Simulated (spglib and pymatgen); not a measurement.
Film: SiOs, Pm-3m (No. 221), a = b = c = 2.9378 Å, α = β = γ = 90.00°.

Substrate: GaN, P6₃mc (No. 186), a = b = 3.1889 Å, c = 5.1924 Å, α = β = 90.00°, γ = 120.00°; face (100).

Problem. Find a small coincidence cell for low-index faces of SiOs on GaN (100), and its misfit.

Solution. This is not unique; one that fits is lattice matching after Zur and McGill, cells up to 250 Å², about 3 % in length and 1 % in angle, strain as put on the film; geometry alone, chemistry at the interface ignored.

```
film face  film meshes  substrate meshes  area (Å²)  side 1 (Å)  side 2 (Å)  angle (°)  strain 1 (%)  strain 2 (%)
---------  -----------  ----------------  ---------  ----------  ----------  ---------  ------------  ------------
(001)               20                10      165.6        6.38       25.96       90.0          -2.9          -1.2
(110)               11                 8      132.5       12.19       12.19       63.1          +0.6          -2.2
(111)             none                 –          –           –           –          –             –             –
(211)                3                 4       66.2        5.19       12.76       90.0          +2.0          +2.3
```

GaN: The structure is the DFT-relaxed one (GGA, GGA+U or r2SCAN) of Materials Project entry mp-804.

Structure: Materials Project mp-10015, relaxed with DFT. Worked out with spglib and pymatgen to 0.01 Å.
